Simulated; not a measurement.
NaCl:
```
NaCl
1.0
    3.44708     0.00000     0.00000
    0.00000     3.44708     0.00000
    0.00000     0.00000     3.44708
Na Cl
1 1
Direct
  0.00000   0.00000   0.00000
  0.50000   0.50000   0.50000
```

Tensor components refer to the Cartesian frame of this cell.

Give the high-frequency dielectric tensor and the Born effective charge tensors of the independent atoms from DFPT, PBEsol (plane waves, PAW).


ε∞:
```
2.79  0.00  0.00
0.00  2.79  0.00
0.00  0.00  2.79
```
Z* of atom 1 (Na), rows: field, columns: displacement, in e:
```
1.18  0.00  0.00
0.00  1.18  0.00
0.00  0.00  1.18
```
Z* of atom 2 (Cl), rows: field, columns: displacement, in e:
```
-1.18   0.00   0.00
 0.00  -1.18   0.00
 0.00   0.00  -1.18
```


Space group Pm-3m (CsCl type). This is a known high-pressure phase of the composition, computed here at zero pressure and temperature. The cell was relaxed with PBEsol under the symmetry of its start. At this level the phase is dynamically unstable (imaginary phonons).

Potentials: the earlier of the program's two PAW sets. The files were generated under PBE; for other functionals the program regenerates the frozen cores, and for LDA and PBEsol the local potential too.
